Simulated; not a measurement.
A run. Input:

Input:
```yaml
crystal:
  lattice:
    - [0.0, 2.2069280738, 2.2069280738]
    - [2.2069280738, 0.0, 2.2069280738]
    - [2.2069280738, 2.2069280738, 0.0]
  atoms:
    - { symbol: Ta, position: [0.0, 0.0, 0.0] }
    - { symbol: C, position: [0.5, 0.5, 0.5] }
kpoints:
  mp_grid: { grid: [16, 16, 16] }
basis: { xc_grid: 2 }
hamiltonian:
  xc: lda
  pseudopotentials: { paw: { folder: ./paw }, kind: paw }
scf:
  occupations: { method: gaussian, width: 0.05 }
relax:
  f_tol: 0.002
  max_steps: 60
  cell: { stress_tol: 0.03 }
output: { eigenvalues: true }
```

Output (shortened):

```
Pseudopotential: Ta, paw, valence charge 13
Pseudopotential: C, paw, valence charge 4
Functional definition: SPW92
Crystal: 2 atoms, lattice volume = 21.498 Å³
Basis set: ecut = 420 eV, 411 PW (Γ), exchange–correlation on 48×48×48 points (8 copies of the dense FFT grid, shifted against one another)
Bands: 13, of which v1, the nominal top of the filled ones, is band 9 counted from 1 (8 counted from 0)
Symmetry: 48 space group operations
Space group: Fm-3m (ITA 225), of the structure as read, at distance tolerance 2.8e-5 Å
k-points: 145 of 4096
SCF iter   1: F=—  HF=-9928.646171 eV  |F-HF|=—  |Δ(HF+E_count)|=         —  Δρ=1.09e-1  dr2=3.54e0  ethr=3.10e-3  ⟨swp⟩=5.4  Hψ=9134  notcnv=0
preconditioner: auto → none
SCF iter   2: F=—  HF=-9928.188173 eV  |F-HF|=—  |Δ(HF+E_count)|=   4.58e-1  Δρ=7.55e-2  dr2=1.72e0  ethr=3.10e-3  ⟨swp⟩=2.0  Hψ=3386  notcnv=0  defer=60
SCF iter   3: F=—  HF=-9927.735365 eV  |F-HF|=—  |Δ(HF+E_count)|=   4.53e-1  Δρ=5.86e-3  dr2=6.74e-3  ethr=3.10e-3  ⟨swp⟩=2.1  Hψ=3083  notcnv=0  defer=60
SCF iter   4: F=—  HF=-9927.734717 eV  |F-HF|=—  |Δ(HF+E_count)|=   6.48e-4  Δρ=7.57e-4  dr2=4.71e-5  ethr=3.96e-5  ⟨swp⟩=1.6  Hψ=3189  notcnv=0  defer=60
SCF iter   5: F=—  HF=-9927.734803 eV  |F-HF|=—  |Δ(HF+E_count)|=   8.61e-5  Δρ=1.33e-4  dr2=2.58e-6  ethr=2.77e-7  ⟨swp⟩=2.3  Hψ=2863  notcnv=0  defer=60
SCF iter   6: F=—  HF=-9927.734802 eV  |F-HF|=—  |Δ(HF+E_count)|=   8.53e-7  Δρ=2.71e-5  dr2=1.41e-7  ethr=1.52e-8  ⟨swp⟩=2.0  Hψ=2848  notcnv=0  defer=60
SCF iter   7: F=-9927.734802 eV  HF=-9927.734802 eV  |F-HF|=3.11e-10  |Δ(HF+E_count)|=   4.94e-8  Δρ=1.26e-6  dr2=4.04e-10  ethr=5.88e-10  ⟨swp⟩=6.2  Hψ=6613  notcnv=0
the search or the solves at the SCF's close seem to have found levels that the self-consistency loop had missed (the run counts 1) …
SCF 1 converged in 7 iterations: F = -9927.734802 eV  dr2 = 4.04e-10
relax step   1: F+E_penalty+E_count = -9927.73480184 eV  Δ(F+E_penalty+E_count) = +0.000e0 eV  max|allowed force component| = 0.0 eV/Å  Δτ_max = 0.0000 Å  P = -0.005 GPa  Ω = 21.498 Å³  (7 SCF iters, dr2 threshold 1.00e-7 eV, accepted)
Crystal: 2 atoms, lattice volume = 21.498 Å³
iter 1 solved again at ethr=3.55e-8 eV; its pass at ethr=3.10e-3 eV (dr2=6.03e-6 eV) is discarded
SCF iter   1: F=—  HF=-9927.734802 eV  |F-HF|=—  |Δ(HF+E_count)|=         —  Δρ=1.22e-6  dr2=3.63e-10  ethr=3.55e-8  ⟨swp⟩=3.0  Hψ=14375  notcnv=0
preconditioner: auto → none
SCF iter   2: F=—  HF=-9927.734802 eV  |F-HF|=—  |Δ(HF+E_count)|=   6.02e-7  Δρ=5.77e-7  dr2=7.34e-11  ethr=2.14e-12  ⟨swp⟩=3.1  Hψ=3873  notcnv=0
iter 3 did not close the SCF: its close was put off for the readings that it lacked (scf_convergence_deferred on its scf_iter line)
SCF iter   3: F=-9927.734802 eV  HF=-9927.734802 eV  |F-HF|=3.64e-12  |Δ(HF+E_count)|=  9.09e-12  Δρ=1.28e-7  dr2=1.74e-12  ethr=1.00e-12  ⟨swp⟩=2.2  Hψ=2451  notcnv=0
iter 4 did not close the SCF: its close was put off for the readings that it lacked (scf_convergence_deferred on its scf_iter line)
SCF iter   4: F=-9927.734802 eV  HF=-9927.734802 eV  |F-HF|=0.00e0  |Δ(HF+E_count)|=    0.00e0  Δρ=4.37e-8  dr2=1.35e-13  ethr=1.00e-12  ⟨swp⟩=1.0  Hψ=1885  notcnv=0
iter 5 did not close the SCF: its close was put off for the readings that it lacked (scf_convergence_deferred on its scf_iter line)
SCF iter   5: F=-9927.734802 eV  HF=-9927.734802 eV  |F-HF|=3.64e-12  |Δ(HF+E_count)|=  5.46e-12  Δρ=3.88e-9  dr2=1.90e-15  ethr=1.00e-12  ⟨swp⟩=1.0  Hψ=1885  notcnv=0
iter 6 did not close the SCF: its close was put off for the readings that it lacked (scf_convergence_deferred on its scf_iter line)
SCF iter   6: F=-9927.734802 eV  HF=-9927.734802 eV  |F-HF|=0.00e0  |Δ(HF+E_count)|=  1.09e-11  Δρ=1.34e-9  dr2=1.57e-16  ethr=1.00e-12  ⟨swp⟩=1.0  Hψ=1885  notcnv=0
SCF iter   7: F=-9927.734802 eV  HF=-9927.734802 eV  |F-HF|=0.00e0  |Δ(HF+E_count)|=  1.82e-12  Δρ=3.51e-10  dr2=2.97e-17  ethr=1.00e-12  ⟨swp⟩=1.7  Hψ=4626  notcnv=0
SCF 2 converged in 7 iterations: F = -9927.734802 eV  dr2 = 2.97e-17
relax step   2: F+E_penalty+E_count = -9927.73480184 eV  Δ(F+E_penalty+E_count) = -1.910e-10 eV  max|allowed force component| = 0.0 eV/Å  Δτ_max = 0.0000 Å  P = -0.005 GPa  Ω = 21.498 Å³  stress off target by 4.85e-3 GPa  SCF on the basis re-selected at this …
basis re-selected at this cell: Δ(F+E_penalty+E_count) = -1.910e-10 eV, ΔP = +0.000 GPa vs the last step
the relaxation is at rest under the 48 symmetry operations that the run kept from its start: a minimum is not shown …
SCF converged after 7 iterations
Stability not checked: this state was not tested for a lower state beside it, because too few of the mixer's solves of this state at the end of the SCF gave a …
Free energy (F): -9927.734802 eV
Harris-Foulkes:  -9927.734802 eV  (|F-HF|=0.00e0)
Internal energy: -9927.734349 eV  (E = F + TS)
E sigma→0 (E₀):  -9927.734575 eV
Entropy (-TS):   -0.000453 eV (-0.227 meV/atom)
Fermi energy:    20.111947 eV
--- Per-component energies (eV) ---
  E_band       = -61.126778
  E_kinetic    = 482.745538
  E_local      = -535.175652  (includes V_loc(G=0)·N_el)
  E_nonlocal   = 18.795344
  E_hartree    = 191.572154
  E_xc         = -367.242674
  E_vxc        = -294.444442  (∫ρ·V_xc dr)
  E_paw        = -8150.313436  (= ΣΔE_a)
  E_vpaw       = -116.191995  (= ΣTr[D̂ρ^β])
  E_aug_tail   = 0.000121  (compensation charges beyond the density's cutoff)
  E_ewald      = -1568.437573
  E_core_change = 0.321830  (= ΣΔE_core)
  E_smearing   = -0.000453  (= −TS)
  E_closure    = 0.000000  (closes the sum)
  Σ components = -9927.734802   (vs F -9927.734802, Δ=0.00e0)
  [band-id]    e_kinetic+e_local+e_nonlocal+2·e_hartree+e_vxc+e_vpaw+e_augmentation_tail = -61.126778   (vs E_band -61.126778, Δ=5.03e-8)
--- Forces (eV/Å), atoms counted from 1 ---
  atom   1  Ta     0.00000000     0.00000000     0.00000000
  atom   2  C      0.00000000     0.00000000     0.00000000
  max |Σ_I F_I| component: 0.0 eV/Å
--- Stress (GPa, compression-positive) ---
       -0.004846       0.000000       0.000000
        0.000000      -0.004846       0.000000
        0.000000       0.000000      -0.004846
  P = ⅓ Tr σ = -0.0048 GPa (-0.048 kbar)
--- Band table (eV; the first three rows and the last of 145) ---
  k-point 0: bands = ["-48.4556", "-14.7033", "-14.7033", "-14.7033", "5.3319", "18.7517", "18.7517", "18.7517", "19.6836", "19.6836", "19.6836", "20.8338", "20.8338"]
  k-point 1: bands = ["-48.4535", "-14.7359", "-14.7065", "-14.7065", "5.4477", "18.1622", "18.5131", "18.5131", "19.2839", "19.2839", "20.0459", "21.6982", "21.6982"]
  k-point 2: bands = ["-48.4477", "-14.8278", "-14.7156", "-14.7156", "5.7855", "17.1351", "17.6379", "17.6379", "19.4437", "19.4437", "20.4781", "23.0808", "23.0808"]
  k-point 144: bands = ["-48.3837", "-15.2030", "-15.2030", "-14.9945", "8.4206", "14.7716", "15.1517", "15.1517", "21.8158", "21.8158", "24.4116", "25.3283", "26.9086"]
--- Relaxed structure (1 steps of the walk, 1 accepted, 1 SCFs on fresh bases) ---
  F+E_penalty+E_count = -9927.73480184 eV   max|allowed force component| = 0.0 eV/Å   (the final SCF, on the basis selected at the relaxed cell)
  cell:  # Å, volume = 21.4978 Å³
    - [0.0, 2.2069280738, 2.2069280738]
    - [2.2069280738, 0.0, 2.2069280738]
    - [2.2069280738, 2.2069280738, 0.0]
  atoms:
    - { symbol: Ta, position: [0.0, 0.0, 0.0] }
    - { symbol: C, position: [0.5, 0.5, 0.5] }
```

Cost: around 11 core-seconds (rough) on shared cores.

Symmetry was held in the LDA relaxation. The run is not spin-polarised. Scalar-relativistic: spin–orbit coupling is off unless named, which matters more the heavier the elements.

Potentials: the earlier of the program's two PAW sets. The files were generated under PBE; for other functionals the program regenerates the frozen cores, and for LDA and PBEsol the local potential too.

The program is a plane-wave DFT code.
